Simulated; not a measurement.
# CfPt5: levels along high-symmetry lines

```xyz
6
Lattice="5.2660 0.0000 0.0000 -2.6330 4.5605 0.0000 0.0000 0.0000 4.4200" Properties=species:S:1:pos:R:3 pbc="T T T"
Cf    0.0000    0.0000    0.0000
Pt    0.0000    3.0403    0.0000
Pt    2.6330    1.5202    0.0000
Pt    2.6330    0.0000    2.2100
Pt    1.3165    2.2802    2.2100
Pt   -1.3165    2.2802    2.2100
```

Atoms are numbered in the order listed.

The cell comes from COD entry 1525123, which wasn't checked; take it as a given geometry.

Where the f shell is localised, expect the real compound to differ from this run without U.

The program flagged that states of this open shell with less symmetry than the crystal's exist; other states may lie lower.

No spin–orbit coupling, which matters for the heavy atoms here.

All numbers below come from an electronic-structure code, DFT, PBE, all-electron LAPW, scalar-relativistic.

Sampling and basis: a Γ-centred 7×7×7 k mesh, Fermi–Dirac smearing of 0.05 eV, basis error target 0.5 meV/atom, spin-polarised from start moments Cf1 5 μB, ending with a cell moment of 4.65 μB.

Points in fractions of the reciprocal vectors of this cell: Γ (0, 0, 0), M (0.5, 0, 0), K (0.333, 0.333, 0), A (0, 0, 0.5), L (0.5, 0, 0.5), H (0.333, 0.333, 0.5). The path joins them by straight lines in the order Γ–M–K–Γ–A–L–H–A–L; legs that retrace an earlier one aren't tabulated. Energies are in eV from the Fermi level.

Q: List the spin-down levels at Γ between -8 and 6 eV.

A: -7.29, -5.74, -5.71 (×2), -5.61 (×2), -5.20, -4.93 (×2), -4.24, -3.83 (×2), -2.92, -2.81 (×2), -2.32 (×2), -1.59, -1.57 (×2), -1.31 (×2), -0.88, -0.32 (×2), 0.26, 0.44 (×3), 0.47 (×2), 0.95, 1.58, 1.65, 2.71 (×2), 3.13 (×2), 3.51, 5.87 (×2).

Q: List the spin-down levels at K between -8 and 6 eV.

A: -7.48 (×2), -5.70 (×2), -5.26 (×2), -5.16, -5.08, -4.83, -4.39 (×2), -3.99 (×2), -3.56 (×2), -2.52 (×2), -2.34 (×2), -2.24, -2.02, -1.75 (×2), -1.65, -1.27 (×2), -0.41, -0.04 (×2), 0.03, 0.46 (×2), 0.47, 0.57, 0.91, 2.90, 3.84 (×2), 4.02 (×2).

Q: List the spin-up levels at K between -8 and 6 eV.

A: -7.50 (×2), -5.74 (×2), -5.29 (×2), -5.25, -5.14, -4.85, -4.50, -4.41, -4.04 (×2), -3.60 (×2), -2.73 (×2), -2.68, -2.62 (×2), -2.54, -2.48, -2.46 (×2), -2.23, -2.05, -1.91 (×2), -1.65 (×2), -1.07 (×2), -1.06, -0.43, 0.44, 2.58, 3.54 (×2), 3.61 (×2).

Q: What is the band gap?

A: none: bands cross the Fermi level, a metal.

The run behind this (6 atoms in its input) took 49 min of wall time on 2 threads (processor not recorded). The program was a development build.
